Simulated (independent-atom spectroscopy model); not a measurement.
# X-ray reflectivity of Ti / Ta / NbN / Al₂O₃

Model calculation of the specular X-ray reflectivity by Parratt recursion with Névot-Croce roughness and Henke factors; no beam divergence or background; θ is the grazing angle of incidence, not 2θ. Photon energy 8047.8 eV; layers from the top.

```csv
layer,density (g/cm³),thickness (nm),roughness of its top (nm)
Ti,4.43,49.4,0.23
Ta,16.46,2.25,0.15
NbN,7.44,7.29,0.75
Al₂O₃,3.95,substrate,0.86
```

```csv
θ (°),log₁₀ R
0.07,-0.02
0.09,-0.02
0.11,-0.03
0.13,-0.04
0.15,-0.04
0.17,-0.05
0.19,-0.06
0.21,-0.07
0.23,-0.09
0.25,-0.12
0.27,-0.16
0.29,-0.29
0.31,-0.55
0.33,-1.03
0.35,-0.74
0.37,-0.98
0.39,-1.41
0.41,-0.79
0.43,-1.39
0.45,-1.47
0.47,-1.04
0.49,-1.45
0.51,-2.46
0.53,-1.47
0.55,-1.45
0.57,-2.06
0.59,-2.45
0.61,-1.64
0.63,-1.59
0.65,-2.11
0.67,-2.21
0.69,-1.66
0.71,-1.67
0.73,-2.16
0.75,-2.14
0.77,-1.75
0.79,-1.81
0.81,-2.31
0.83,-2.29
0.85,-1.94
0.87,-2.01
0.89,-2.52
0.91,-2.62
0.93,-2.21
0.95,-2.21
0.97,-2.65
0.99,-3.01
1.01,-2.48
1.03,-2.35
1.05,-2.63
```

The reflectivity stays below one half from 0.31° on. Away from its ends the grid shows 10 minima deeper than 0.02 in log₁₀ R, and log₁₀ R is -2.6 at 1.05°. Above the critical angle this step would barely resolve the fastest fringes.
